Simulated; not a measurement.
## Co, first-principles data

Co:
```yaml
crystal:
  lattice:
    - [2.34046, 0.00000, 0.00000]
    - [0.00000, 2.34046, 0.00000]
    - [0.00000, 0.00000, 2.34046]
  atoms:
    - { symbol: Co, position: [0.00000, 0.00000, 0.00000], spin: 1.9 }
```

Space group Pm-3m (No. 221), simple cubic; conventional cell a = b = c = 2.3405 Å, α = β = γ = 90.00°.

Method: DFT-PBE with PAW potentials. Geometry: relaxed at this level of theory. Other levels are named where they apply.

**Cell and energy**

* **Volume per atom**: 12.82 Å³
* **Density**: 7.63 g/cm³

**Electronic structure**

Electronic character: metallic (no gap)
Density of states at the Fermi level: 1.5 states/eV per atom (mean over ±0.08 eV)

**Magnetism**

- Magnetic order = ferromagnetic
- Net moment = 1.89 μB per atom

**Mechanics**

Bulk modulus (Birch–Murnaghan fit): 140 GPa
Pressure derivative B′: 3.5
Elastic constants (relaxed ions, GPa): C11 = 286, C12 = 62.6, C44 = -46.2
Mechanical stability: unstable (C has a negative eigenvalue)

A made-up cell: these elements were put on the sites of a structure type; neither database checked (COD, Materials Project) lists it. It is not the phase usual at ambient conditions (space group No. 194). The cell was relaxed with PBE under the symmetry of its start. Magnetic state: ferromagnetic, chosen from 3 collinear starts compared on coarse meshes (ties went to the first, and starts can fall back to one state), not a proven ground state. As this level gives no gap, shear constants depend on the k-mesh and smearing (Fermi–Dirac, 0.1 eV here).

Potentials: the later of the program's two PAW sets.
